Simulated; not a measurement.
**EuBiAu: Eu vacancy**

Computed with a plane-wave PAW code (scalar-relativistic, PAW set soft_2): r2SCAN, collinear spin, 500 eV cutoff, k-mesh 3×3×3.

The relaxed host crystal (no gap at this level of theory):

```xyz
6
Lattice="4.8424 0.0000 0.0000 -2.4212 4.1936 0.0000 0.0000 0.0000 8.2691" Properties=species:S:1:pos:R:3 pbc="T T T"
Au    2.4212    1.3979    4.4716
Au    0.0000    2.7958    0.3370
Bi    2.4212    1.3979    8.0574
Bi    0.0000    2.7958    3.9228
Eu    0.0000    0.0000    6.1507
Eu    0.0000    0.0000    2.0161
```

Supercell of 18 atoms, rows of the matrix [[0,0,1],[-2,-1,0],[1,-1,0]] times the cell vectors; Eu vacancy at (0.000, 0.000, 0.744) in fractions of the cell above. Atoms are relaxed at the host's cell, from a start shaken by 0.05 Å near the defect. The cell loses 1 of its 6 Eu, so this is a heavily defective crystal.

Distances from the empty Eu site (Å), by shell of the perfect crystal:

```
shell  perfect crystal    relaxed, charge 0
 3 Au             3.26  3.32 (3.30 to 3.35)
 3 Bi             3.38  3.17 (3.12 to 3.20)
```

```json
{"charge": "0", "moment of the cell (μB)": "33.90", "gap of the cell on the mesh (eV)": "0.00"}
```

At charge 0 the unpaired electrons sit on atoms with moments (μB): 5 Eu of 6.78 to 6.82.

No formation energy is given, since most atoms moved, so the host may distort by itself.

Caveats: 4f shell without a U, which puts 4f levels too near the Fermi level; open f or d shells may hold a state above the lowest; most atoms moved far, the host may distort by itself; small supercell, so energies and levels can be off by tenths of an eV; one random start near the defect, so other minima are possible.

Wall times, where recorded: r2SCAN single point (18 atoms), 48 s; r2SCAN cell relaxation (6 atoms), 73 s; r2SCAN relaxation (17 atoms), 7.7 min. They ran on 8 threads of Intel Xeon 6975P-C (Granite Rapids). Launch command: `dft run input.yaml --threads 8 --pin off --max-ram 14336MiB --backend cpu --events-out ev --progress --plain --runs-dir out`. The times give a sense of scale, and aren't a controlled comparison. The machines were shared with other jobs. The program was a development build.
